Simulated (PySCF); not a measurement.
A molecule has these computed properties:

| Item | Result |
|---|---|
| orbital gap (HF/def2-TZVP, PySCF; gas phase, geometry B3LYP-D3(BJ)/def2-SVP) | 15.35 eV |
| dipole moment (PBE/def2-TZVP, PySCF; gas phase, geometry B3LYP-D3(BJ)/def2-SVP) | 0.19 D |
| orbital gap (PBE/def2-TZVP, PySCF; gas phase, geometry B3LYP-D3(BJ)/def2-SVP) | 5.70 eV |
| mean static polarisability (M06-2X/def2-TZVP, PySCF; gas phase, geometry B3LYP-D3(BJ)/def2-SVP) | 33.7 bohr³ |
| highest occupied level (M06-2X/def2-TZVP, PySCF; gas phase, geometry B3LYP-D3(BJ)/def2-SVP) | -10.52 eV |
| dipole moment (HF/def2-TZVP, PySCF; gas phase, geometry B3LYP-D3(BJ)/def2-SVP) | 0.59 D |
| highest occupied level (HF/def2-TZVP, PySCF; gas phase, geometry B3LYP-D3(BJ)/def2-SVP) | -12.42 eV |
| highest occupied level (PBE/def2-TZVP, PySCF; gas phase, geometry B3LYP-D3(BJ)/def2-SVP) | -7.74 eV |
| mean static polarisability (HF/def2-TZVP, PySCF; gas phase, geometry B3LYP-D3(BJ)/def2-SVP) | 31.7 bohr³ |

**Question.** Identify it.
(A) C4H2ClF (SMILES C#C/C(Cl)=C\F)
(B) CBrF3 (SMILES FC(F)(F)Br)
(C) CH5BrInNO (SMILES C[O][In]([NH2])[Br])
(D) CH7FO2Si2 (SMILES O[SiH2][C@@H](O)[SiH2]F)

**Answer.** B, CBrF3 (SMILES FC(F)(F)Br). The others differ: CH5BrInNO (SMILES C[O][In]([NH2])[Br]) has orbital gap 3.26 eV (PBE/def2-TZVP, PySCF) and highest occupied level -6.16 eV (PBE/def2-TZVP, PySCF); CH7FO2Si2 (SMILES O[SiH2][C@@H](O)[SiH2]F) has highest occupied level -6.20 eV (PBE/def2-TZVP, PySCF; gas phase, geometry PBE0-D3(BJ)/def2-SVP) and orbital gap 4.59 eV (PBE/def2-TZVP, PySCF; gas phase, geometry PBE0-D3(BJ)/def2-SVP); C4H2ClF (SMILES C#C/C(Cl)=C\F) has orbital gap 3.91 eV (PBE/def2-TZVP, PySCF; gas phase, geometry ωB97X-D3(BJ)/def2-SVP) and highest occupied level -6.06 eV (PBE/def2-TZVP, PySCF; gas phase, geometry ωB97X-D3(BJ)/def2-SVP).
